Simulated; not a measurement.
Sn (space group Im-3m)

```xyz
6
Lattice="-4.0340 4.0340 4.0340 4.0340 -4.0340 4.0340 4.0340 4.0340 -4.0340" Properties=species:S:1:pos:R:3 pbc="T T T"
Sn     2.0170     0.0000     4.0340
Sn     4.0340     2.0170     0.0000
Sn     0.0000     2.0170     4.0340
Sn     2.0170     4.0340     0.0000
Sn     4.0340     0.0000     2.0170
Sn     0.0000     4.0340     2.0170
```

The slice is a {211} plane (indices of the conventional cell) through the point (0.500, 0.250, 0.750) (fractional), spanned by u = [111] and v = [1 0 -1] in vectors of this cell: u (6.99 Å) and v (11.41 Å, at 90° to u). It covers one period; positions are fractions (u, v).

Method: PBEsol (plane waves to 420 eV, PAW, scalar-relativistic). k mesh 8×8×8. Inside the PAW spheres the values are not all-electron values, and peaks at nuclei hang on which shells count as valence. Sn was placed on the given prototype; in this space group it isn't among the measured cells at hand, so whether it has been observed is unchecked; the measured ambient cells at hand have space group No. 141 or 227. Sn was relaxed with its symmetry unable to fall.

Task: Sketch the electrostatic potential energy of an electron, from the cell's mean on this plane as a map.

Result: 
```
|xxxx::--  --##%%%%%%::xx|
|  ::==  xx  ++@@@@@@##::|
|####++  xx  ++@@@@@@@@%%|
|@@@@##--  --##@@@@@@@@@@|
|@@@@%%##**##%%@@@@@@@@@@|
|@@@@@@%%%%%%@@@@@@@@@@@@|
|@@@@@@@@@@@@@@@@@@@@@@@@|
|@@@@@@@@@@@@@@@@@@@@@@@@|
|@@@@@@%%%%%%@@@@@@@@@@@@|
|@@@@%%##**##%%@@@@@@@@@@|
|@@@@##--  --##@@@@@@@@@@|
|####++  xx  ++@@@@@@@@%%|
|  ::==  xx  ++@@@@@@##::|
|xxxx::--  --##%%%%%%::xx|
|xxxx  ####%%%%%%####  xx|
|xxxx::%%@@@@@@%%%%##::xx|
|  ::##@@@@@@@@@@%%%%##::|
|  ::##@@@@@@@@@@%%%%##::|
|xxxx::%%@@@@@@%%%%##::xx|
|xxxx  ####%%%%%%####  xx|
```
Scale: ten equal steps from -5.00 (start of ' ') to 3.73 (end of '@'), in the order ' .:-=+*#%@'. Values: electrostatic potential energy of an electron, from the cell's mean, in eV. The map has 12 points along u (two characters each, u = 0 at the left) and 20 along v (v = 0 in the bottom row). Points within 1 Å of a nucleus are blanked (x), as the pseudised field means little there. Values under -5 eV are set to -5. The zero, the cell's mean, hangs on the PAW cores.
